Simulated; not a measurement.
KAsH$_{2}$O$_{4}$:
```
KAsH2O4
1.0
    0.00000     5.44741     3.56237
    5.38003     0.00000     3.56237
    5.38003     5.44741     0.00000
K H As O
2 4 2 8
Direct
  0.49779   0.49779   0.50221
  0.74779   0.74779   0.75221
  0.28585   0.96749   0.15559
  0.96749   0.28585   0.59107
  0.09441   0.65893   0.96415
  0.65893   0.09441   0.28251
  0.26762   0.26762   0.23238
  0.01762   0.01762   0.98238
  0.27713   0.95880   0.29866
  0.95880   0.27713   0.46541
  0.95134   0.78459   0.97287
  0.78459   0.95134   0.29120
  0.30288   0.97845   0.94490
  0.97845   0.30288   0.77376
  0.30510   0.47624   0.94712
  0.47624   0.30510   0.27155
```

Relaxed with r²SCAN.

Give charges and volumes of the independent atoms from Bader basins, r²SCAN in a plane-wave PAW code.



```tsv
atom	Bader charge (e)	Bader volume (Å³)
K1	+0.89	20.1
H3	+0.66	1.3
As7	+2.80	8.1
O9	-1.26	18.1
O13	-1.24	18.4
```

Space group Fdd2. The first step of the workflow began from a Materials Project structure, measured or hypothetical; the Crystallography Open Database copy checked does not list it. Whether it is the stable phase at ambient conditions was not checked. The r²SCAN relaxation kept the symmetry of its start; its stability against distortions is not shown here.

Potentials: the later of the program's two PAW sets.
